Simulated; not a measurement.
# NaBeO3, settings compared

Run with:

```bash
dft run input.yaml --threads 1 --pin off --max-ram 2560MiB --backend cpu --events-out ev --progress --plain --runs-dir out
```

The input file (plane waves):

```yaml
crystal:
  lattice:
    - [5.256721, 0.0, 0.0]
    - [-2.62836, 4.552455, 0.0]
    - [-2.62836, 1.517485, 4.718591]
  atoms:
    - { symbol: Na, position: [0.2806, 0.7194, 0.8418] }
    - { symbol: Na, position: [0.7806, 0.2194, 0.3418] }
    - { symbol: Be, position: [0.999, 0.001, 0.997] }
    - { symbol: Be, position: [0.499, 0.501, 0.497] }
    - { symbol: O, position: [0.11001, 0.28051, 0.1875] }
    - { symbol: O, position: [0.71949, 0.642, 0.1875] }
    - { symbol: O, position: [0.358, 0.88999, 0.1875] }
    - { symbol: O, position: [0.21949, 0.38999, 0.6875] }
    - { symbol: O, position: [0.858, 0.78051, 0.6875] }
    - { symbol: O, position: [0.61001, 0.142, 0.6875] }
  symmetry: { tolerance: 0.0003 }
kpoints:
  mp_grid: { grid: [4, 4, 4], shift: [0, 0, 0] }
magnetization:
  spin_polarized: false
scf:
  occupations: { method: gaussian, width: 0.0995 }
hamiltonian:
  pseudopotentials: { kind: paw }
  xc: pbe
basis:
  ecutwfc: 420
output:
  forces: true
  stress: true
  eigenvalues: true
```

Origin of the cell: a known structure type with other elements, at an estimated volume, so it need not be a known compound.

Output of this run (shortened):

```
SCF iter   1: F=—  HF=-6551.023392 eV  Δρ=9.19e-3  dr2=2.97e-2  defer=19
SCF iter   2: F=—  HF=-6551.025788 eV  Δρ=1.22e-2  dr2=4.20e-2  defer=25
SCF iter   3: F=—  HF=-6551.018335 eV  Δρ=1.28e-3  dr2=7.21e-4  defer=25
SCF iter   4: F=—  HF=-6551.018363 eV  Δρ=6.60e-4  dr2=1.78e-4  defer=25
SCF iter   5: F=—  HF=-6551.018346 eV  Δρ=1.47e-4  dr2=2.29e-5  defer=25
SCF iter   6: F=—  HF=-6551.018362 eV  Δρ=7.82e-5  dr2=4.65e-6  defer=25
SCF iter   7: F=—  HF=-6551.018363 eV  Δρ=4.48e-5  dr2=1.82e-6  defer=25
SCF iter   8: F=—  HF=-6551.018363 eV  Δρ=1.82e-5  dr2=2.30e-7  defer=25
SCF iter   9: F=-6551.018363 eV  HF=-6551.018363 eV  Δρ=5.31e-6  dr2=1.49e-8
SCF 1 converged in 9 iterations: F = -6551.018363 eV  dr2 = 1.49e-8
SCF converged after 9 iterations
Free energy (F): -6551.018363 eV
Harris-Foulkes:  -6551.018363 eV  (|F-HF|=3.28e-9)
Internal energy: -6550.895803 eV  (E = F + TS)
E sigma→0 (E₀):  -6550.957083 eV
Entropy (-TS):   -0.122559 eV (-12.256 meV/atom)
Fermi energy:    1.785297 eV
--- Per-component energies (eV) ---
  E_band       = -547.349855
  E_kinetic    = 1295.228920
  E_local      = -4614.748017  (includes V_loc(G=0)·N_el)
  E_nonlocal   = 530.156131
  E_hartree    = 1608.142825
  E_xc         = -546.574593
  E_vxc        = -688.204233  (∫ρ·V_xc dr)
  E_paw        = -1585.543783  (= ΣΔE_a)
  E_vpaw       = -286.081281  (= ΣTr[D̂ρ^β])
  E_aug_tail   = 0.013853  (compensation charges beyond the density's cutoff)
  E_ewald      = -3237.571140
  E_smearing   = -0.122559  (= −TS)
  Σ components = -6551.018363   (vs F -6551.018363, Δ=0.00e0)
--- Forces (eV/Å), atoms counted from 1 ---
  atom   1  Na     0.000000    -0.000000     0.077244
  atom   2  Na     0.000000    -0.000000     0.077244
  atom   3  Be     0.000000    -0.000000     0.659072
[… 2 lines left out …]
  atom   6  O      0.006742     2.097507    -0.245438
  atom   7  O     -1.819865    -1.042915    -0.245438
  atom   8  O      1.819865    -1.042915    -0.245438
  atom   9  O     -1.813124    -1.054592    -0.245438
  atom  10  O     -0.006741     2.097507    -0.245438
  max |Σ_I F_I| component: 4.04e-6 eV/Å
--- Stress (GPa, compression-positive) ---
       -9.137890      -0.000000      -0.000000
       -0.000000      -9.137890       0.000000
       -0.000000      -0.000000     -10.748805
  P = ⅓ Tr σ = -9.6749 GPa (-96.749 kbar)
```

The same input was run again with these changes:

1. `kpoints.mp_grid.shift` [0, 0, 0] → [0.5, 0.5, 0.5]; `hamiltonian.pseudopotentials` { kind: paw } → { kind: nc }
2. `scf.eigensolver.kind` default → davidson; `basis.precision` default → f64
3. `basis.ecutwfc` 420 → "30 meV"; `scf.max_iter` default → 50

```csv
run,end,SCF iterations,P (GPa),max force component (eV/Å),gap on mesh (eV),moment (μB),ΔE(σ→0) (meV/atom)
base,converged,9,-9.67,2.098,none,–,0
1,converged,11,-6.03,1.893,none,–,–
2,converged,9,-9.67,2.098,none,–,0.00
3,input refused,0,–,–,–,–,–
```

Energies are compared only where functional, datasets, charge and starting cell are the same.

Caveats of the base run: no spin, though holes on the anions or broken bonds may carry moments; the k mesh is coarse if the cell is a metal.

Run 1: the cutoff lies below the datasets' advice; the k mesh keeps only part of the crystal's symmetry.

The base run ran for 6.6 s on 1 thread of Intel(R) Xeon(R) Platinum 8259CL CPU @ 2.50GHz (Skylake/Cascade Lake), on a shared host, peak memory 0.4 GiB, from the program's own first density.
